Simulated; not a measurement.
Phonons of a relaxed structure of Nb by density-functional perturbation theory (low response-accuracy setting, no LO–TO term) at Γ and zone-boundary points with q components 0 or ½ of the primitive reciprocal vectors. Level of theory: PBE (plane waves to 420 eV, PAW, scalar-relativistic). Γ-centred k-mesh 20×20×20, Fermi–Dirac smearing 0.05 eV. The values are rounded to 5 cm⁻¹; in metals and narrow-gap cells they move by 10 % and more with mesh and smearing.

```
CELL_PARAMETERS angstrom
     -1.65478     1.65478     1.65478
      1.65478    -1.65478     1.65478
      1.65478     1.65478    -1.65478
ATOMIC_POSITIONS crystal
  Nb 0.00000 0.00000 0.00000
```

Space group Im-3m (No. 229), bcc (W type).

```csv
q,wavenumbers (cm⁻¹; i marks imaginary)
Γ,0 (×3)
"N (½, 0, 0)","135, 170, 175"
"H (½, ½, ½)",210 (×3)
```

Q: What do these wavenumbers say about the structure?

A: No instability shows at these points (nothing beyond 15i cm⁻¹, the threshold used here). Other wavevectors were not sampled, so this does not prove stability.

No spin polarisation in the result.
